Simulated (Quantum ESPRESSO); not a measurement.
Field gradients of LiHF2 from a PBE PAW density (pw.x of a modified build of Quantum ESPRESSO, JTH datasets) with the all-electron reconstruction of Petrilli and co-workers. The input of pw.x:

```
&CONTROL
  calculation = 'scf'
  prefix = 'x'
  pseudo_dir = './pseudo'
  outdir = './out'
  tprnfor = .true.
/
&SYSTEM
  ibrav = 0
  nat = 4
  ntyp = 3
  ecutwfc = 60
  ecutrho = 240
  occupations = 'fixed'
  nbnd = 13
/
&ELECTRONS
  conv_thr = 1e-11
/
ATOMIC_SPECIES
Li 6.940 Li.GGA_PBE-JTH.UPF
H 1.008 H.GGA_PBE-JTH.UPF
F 18.998 F.GGA_PBE-JTH.UPF
CELL_PARAMETERS angstrom
    1.481654728869     0.855433756559     4.279356200000
   -1.481654728869     0.855433756559     4.279356200000
   -0.000000000000    -1.710867513117     4.279356200000
ATOMIC_POSITIONS crystal
Li     0.000000000000     0.000000000000     0.000000000000
H      0.500000000000     0.500000000000     0.500000000000
F      0.411827287000     0.411827287000     0.411827287000
F      0.588172713000     0.588172713000     0.588172713000
K_POINTS automatic
9 9 9 0 0 0
```
The cell was made here from a computed Materials Project entry: strained by -2 % along the unique axis and by +1 % across it, atoms relaxed (PBE without dispersion, pw.x of Quantum ESPRESSO, symmetry kept). The parent is LiHF2 in R-3m; whether this form has been observed was not checked. Stability against distortions was not tested.

Vzz is the sum of three terms, each taken along its main axis: the smooth valence density, the ions (nucleus and frozen core) with the augmentation charges of all other spheres, and the all-electron minus smooth density in the atom's own sphere. The split hangs on the datasets.  Cores are frozen. Against all-electron runs on small test molecules, this scheme's |Vzz| missed by −3 to +1 % on H, −6 to +4 % (−29 % in KF) on F.

```json
[
 {"site": "H (atom 2)", "smooth valence density": "-2.236", "ions and other spheres": "2.342", "own sphere": "…", "Vzz (a.u.)": "…"},
 {"site": "F (atoms 3, 4)", "smooth valence density": "-0.074", "ions and other spheres": "0.260", "own sphere": "…", "Vzz (a.u.)": "…"}
]
```

Complete the blanks.


- H (atom 2), own sphere: -0.007
- H (atom 2), Vzz (a.u.): 0.098
- F (atoms 3, 4), own sphere: 0.856
- F (atoms 3, 4), Vzz (a.u.): 1.043
